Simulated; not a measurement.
AlN (rock salt), relaxed with PBE (plane waves, PAW): a = 4.0706 Å, b = 4.0706 Å, c = 4.0706 Å, α = 90.00°, β = 90.00°, γ = 90.00°.

| Item | Value |
|---|---|
| gap (eV) | 4.44 |
| B₀ by P(V) fit (GPa) | 251 |

**Question.** The same phase is relaxed and computed with HSE06 in the same code. What are the cell and these values now?

**Answer.** a = b = c = 4.030 Å, α = β = γ = 90.00°.

gap (eV): 6.14
B₀ by P(V) fit (GPa): 280

Not the usual ambient phase: AlN, rock salt. All cells were relaxed under the symmetry of their starts (and spin orders); stability against distortions was not tested throughout.

Potentials: the later of the program's two PAW sets.

The program is a plane-wave DFT code.
